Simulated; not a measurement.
SnTe:
```yaml
crystal:
  lattice:
    - [2.20466, 1.27286, 3.60258]
    - [-2.20466, 1.27286, 3.60258]
    - [0.00000, -2.54572, 3.60258]
  atoms:
    - { symbol: Sn, position: [0.24799, 0.24799, 0.24799] }
    - { symbol: Te, position: [0.75201, 0.75201, 0.75201] }
```

Relaxed with LDA. Special points in fractions of this cell's reciprocal vectors: Γ (0.000, 0.000, 0.000); T (0.500, 0.500, 0.500); H2 (0.750, 0.250, 0.500); H0 (0.500, -0.250, 0.250); L (0.500, 0.000, 0.000); S0 (0.375, -0.375, 0.000); S2 (0.625, 0.000, 0.375); F (0.500, 0.000, 0.500).

**Question.** List the band energies nearest the Fermi level at these points for LDA (plane waves, PAW).

**Answer.** In eV from the Fermi level; about four levels below and three above (degenerate sets whole), none deeper than 8.9 eV; points with the same levels are listed once.

| k | below | above |
|---|---|---|
| Γ | -4.76 -2.23 -2.23 -2.23 | 3.31 3.32 3.32 |
| T | -8.59 -1.87 -1.87 -0.14 | 0.14 0.28 0.28 |
| H2 | -7.59 -5.03 -5.03 -0.85 | 0.78 4.60 4.60 |
| L | -8.59 -1.88 -1.88 -0.11 | 0.09 0.28 0.28 |
| S0 | -7.65 -5.40 -3.39 -2.83 | 3.01 3.10 4.16 |
| F | -6.65 -5.80 -3.90 -3.90 | 2.04 4.97 4.98 |

Space group R3m (nearly rock salt). The cell lies within 0.15 Å of space group Fm-3m (rock salt), so the lower symmetry may be a remainder of the relaxation. The LDA relaxation kept the symmetry of its start; of distortions, only those at the zone centre were tested. The Fermi level of a semimetal is unsure by some 0.05 eV on such meshes. Spin–orbit coupling is left out wherever it is not named.

Potentials: the later of the program's two PAW sets.
